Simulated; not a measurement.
# TaAl2F: competing structures

Level of theory: DFT PBE, scalar-relativistic, plane waves, PAW. All cells share a 420 eV cutoff and Γ-centred k meshes spaced at most about 0.3 Å⁻¹ (about 0.25 or finer for metals, 2π included). No spin polarisation.

Energies over the elements count from the elements' standard structures at the same level (F₂ as a molecule), with no fitted energy shifts.

Temperature and zero-point effects are left out. Only the structures computed here compete, so a lower one can exist. The k mesh leaves some 4 meV/atom of noise in the energy of each metallic cell. Spin–orbit coupling, which can matter for Ta, is left out.

Invented guesses were relaxed alike, and ends that match in structure were merged. ΔE counts from the first row. Coordination counts Al or Ta atoms around F (for each partner element, those within 1.25 times its shortest distance or 1.15 times the sum of covalent radii, where it is the nearest in units of that sum or under 1.3). The ends were matched against large subsets of the Crystallography Open Database and the Materials Project, so a missing match doesn't prove that a structure is unreported.

```tsv
#	reached from	type and space group	atoms	Å³/atom	coordination	ΔE (meV/atom)	gap on mesh (eV)	in databases
1	CuAuO2 type (C2/m), changed on relaxing	R-3m (No. 166)	4	15.8	F 2	0	0.00	no match
2	a cell proposed by chemical analogy	P-3m1 (No. 164)	8	15.9	F 3	8	0.00	no match
3	ErCd2Cu type (Cmcm)	Cmcm (No. 63)	8	17.1	F 3	114	0.00	no match
```

The lowest: Space group R-3m (No. 166), trigonal, a = 3.025 Å, c = 23.961 Å. Ta is surrounded by 6 Al at 2.76 Å and 6 Ta at 3.02 Å; Al has 1 F at 1.86 Å, 3 Ta at 2.76 Å and 6 Al at 3.02 Å; F is surrounded by 2 Al at 1.86 Å. Its energy over the elements is −0.99 eV/atom. A negative formation energy is needed for stability but isn't enough: competing phases decide. An observed structure of this formula, if there is one, may be missing.

```cif
data_structure
_symmetry_space_group_name_H-M 'P 1'
_symmetry_Int_Tables_number 1
_cell_length_a 8.1756
_cell_length_b 8.1756
_cell_length_c 8.1756
_cell_angle_alpha 21.321
_cell_angle_beta 21.321
_cell_angle_gamma 21.321
_cell_volume 63.29
loop_
_atom_site_label
_atom_site_type_symbol
_atom_site_fract_x
_atom_site_fract_y
_atom_site_fract_z
_atom_site_occupancy
Ta1 Ta 0.00000 0.00000 0.00000 1
Al1 Al 0.42228 0.42228 0.42228 1
Al2 Al 0.57772 0.57772 0.57772 1
F1 F 0.50000 0.50000 0.50000 1
```

The second: Space group P-3m1 (No. 164), trigonal, a = 2.941 Å, c = 17.031 Å. Ta is surrounded by 6 Al at 2.78–2.87 Å and 6 Ta at 2.94 Å; around Al on its first site lie 3 F at 2.10 Å, 3 Ta at 2.78 Å and 6 Al at 2.94 Å; Al on its second site has 9 Al at 2.87–2.94 Å and 3 Ta at 2.87 Å; F is surrounded by 3 Al at 2.10 Å. Counting Al or Ta atoms around F, the first has F 2 and the second has F 3. Cells relaxed within their symmetry can be saddle points.

```cif
data_structure
_symmetry_space_group_name_H-M 'P 1'
_symmetry_Int_Tables_number 1
_cell_length_a 2.9412
_cell_length_b 2.9412
_cell_length_c 17.0313
_cell_angle_alpha 90.000
_cell_angle_beta 90.000
_cell_angle_gamma 120.000
_cell_volume 127.59
loop_
_atom_site_label
_atom_site_type_symbol
_atom_site_fract_x
_atom_site_fract_y
_atom_site_fract_z
_atom_site_occupancy
Ta1 Ta 0.00000 0.00000 0.70382 1
Ta2 Ta 0.00000 0.00000 0.29618 1
Al1 Al 0.33333 0.66667 0.83327 1
Al2 Al 0.66667 0.33333 0.16673 1
Al3 Al 0.66667 0.33333 0.56784 1
Al4 Al 0.33333 0.66667 0.43216 1
F1 F 0.66667 0.33333 0.90572 1
F2 F 0.33333 0.66667 0.09428 1
```

Some candidate types were left out of the draw beforehand, so a known form may be missing.
